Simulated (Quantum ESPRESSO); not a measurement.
Field gradients of YI3 from a PBE PAW density (pw.x of a modified build of Quantum ESPRESSO, JTH datasets) with the all-electron reconstruction of Petrilli and co-workers, 20 Ha, k-mesh 4×4×4 through Γ:

```
YI3
1.0
    3.80955     2.19944     7.20957
   -3.80955     2.19944     7.20957
    0.00000    -4.39888     7.20957
Y I
2 6
Direct
  0.83323   0.83323   0.83323
  0.16677   0.16677   0.16677
  0.76869   0.06912   0.41867
  0.23131   0.93088   0.58133
  0.41867   0.76869   0.06912
  0.58133   0.23131   0.93088
  0.06912   0.41867   0.76869
  0.93088   0.58133   0.23131
```
Geometry: a computed entry of the Materials Project; it was not checked against measured cells. It is YI3 in R-3; whether this form has been observed was not checked. Stability against distortions was not tested. The run has no spin polarisation.

Vzz is the sum of three terms, each taken along its main axis: the smooth valence density, the ions (nucleus and frozen core) with the augmentation charges of all other spheres, and the all-electron minus smooth density in the atom's own sphere. The split hangs on the datasets.  Cores are frozen. Y, I had no test against all-electron runs. Spin–orbit coupling is left out, a limit on I.

```tsv
site	smooth valence density	ions and other spheres	own sphere	Vzz (a.u.)
Y (atoms 1, 2)	0.055	-0.056	[?]	[?]
I (atoms 3, 4, 5, 6, 7, 8)	0.104	-0.122	[?]	[?]
```

Fill in the missing entries.


- Y (atoms 1, 2), own sphere: -0.023
- Y (atoms 1, 2), Vzz (a.u.): -0.024
- I (atoms 3, 4, 5, 6, 7, 8), own sphere: -1.729
- I (atoms 3, 4, 5, 6, 7, 8), Vzz (a.u.): -1.747
